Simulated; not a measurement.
**Question.** Each is relaxed and computed with plane-wave PAW r²SCAN. Which is the only metal?
A. CaCu2Si2, I4/mmm (Ca on 2a, Si on 4e, Cu on 4d)
B. VCu3Se4, P-43m (V on 1a, Cu on 3d, Se on 4e)
C. SiO2, I-42d (Si on 4a, O on 8d)
D. ZnCu2SiTe4, I-42m (Zn on 2a, Si on 2b, Cu on 4d, Te on 8i)

**Answer.** A, CaCu2Si2, I4/mmm (Ca on 2a, Si on 4e, Cu on 4d). CaCu2Si2: metal; ZnCu2SiTe4: gap 0.50 eV (indirect); SiO2: gap 6.56 eV (direct); VCu3Se4: gap 0.99 eV (indirect). Not the usual ambient phase: SiO2, I-42d (Si on 4a, O on 8d). Standing as an ambient phase not checked: CaCu2Si2, I4/mmm (Ca on 2a, Si on 4e, Cu on 4d); ZnCu2SiTe4, I-42m (Zn on 2a, Si on 2b, Cu on 4d, Te on 8i); VCu3Se4, P-43m (V on 1a, Cu on 3d, Se on 4e). All cells were relaxed under the symmetry of their starts (and spin orders); stability against distortions was not tested throughout. Rows with no word on spin ran without spin polarisation. Spin–orbit coupling is left out wherever it is not named.

Potentials: the later of the program's two PAW sets.
